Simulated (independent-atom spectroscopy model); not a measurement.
Simulated without chemical shifts from Dirac-Slater cross sections, dipole angular factors and TPP-2M paths; analyser transmission is flat. The TPP-2M gap parameter is set to 0, which shortens the paths if the solid is an insulator. Listed are full shells bound by more than 14 eV, with kinetic energy above 150 eV and area above 1 % of the strongest (a doublet is listed only if both partners pass the cuts on binding and kinetic energy, and then whole if its stronger partner passes 1 %); Auger lines and the 2s levels of N, O and F are left out, and shallow levels are bands in real solids. Conditions: photon energy 1486.7 eV, 45° between source and analyser; density 9.937 g/cm³.

Question: Every element of the compound shows at least one peak. Which elements are present, and in what ratio?

| binding energy (eV) | relative intensity |
| --- | --- |
| 22.0 | 4.3 |
| 29.2 | 5.1 |
| 29.8 | 3.5 |
| 32.0 | 1.4 |
| 51.7 | 5.8 |
| 65.3 | 2.4 |
| 71.2 | 51.1 |
| 74.5 | 40.1 |
| 101.7 | 2.4 |
| 120.8 | 12.8 |
| 124.9 | 6.7 |
| 127.7 | 31.5 |
| 133.0 | 21.8 |
| 180.1 | 6.0 |
| 257.0 | 18.2 |
| 284.0 | 8.4 |
| 314.6 | 57.1 |
| 331.6 | 39.3 |
| 360.0 | 6.4 |
| 519.4 | 24.7 |
| 609.1 | 8.5 |
| 725.4 | 6.5 |
| 1127.5 | 100.0 |
| 1158.6 | 66.5 |
| 1217.0 | 44.1 |
| 1248.1 | 21.4 |

In this model the signal per atom, relative to the largest, is 1.00 for the peak at 1127.5, 0.441 for the peak at 1217.0, 0.571 for the peak at 314.6.

Answer: EuGePt. Assignments: 22.0 Eu 5p, 29.2 Ge 3d5/2, 29.8 Ge 3d3/2, 32.0 Eu 5s, 51.7 Pt 5p3/2, 65.3 Pt 5p1/2, 71.2 Pt 4f7/2, 74.5 Pt 4f5/2, 101.7 Pt 5s, 120.8 Ge 3p3/2, 124.9 Ge 3p1/2, 127.7 Eu 4d5/2, 133.0 Eu 4d3/2, 180.1 Ge 3s, 257.0 Eu 4p3/2, 284.0 Eu 4p1/2, 314.6 Pt 4d5/2, 331.6 Pt 4d3/2, 360.0 Eu 4s, 519.4 Pt 4p3/2, 609.1 Pt 4p1/2, 725.4 Pt 4s, 1127.5 Eu 3d5/2, 1158.6 Eu 3d3/2, 1217.0 Ge 2p3/2, 1248.1 Ge 2p1/2. Intensity over signal per atom gives Eu 100.0/1.00 ≈ 100, Ge 44.1/0.441 ≈ 100, Pt 57.1/0.571 ≈ 100, in the ratio 1 : 1 : 1.
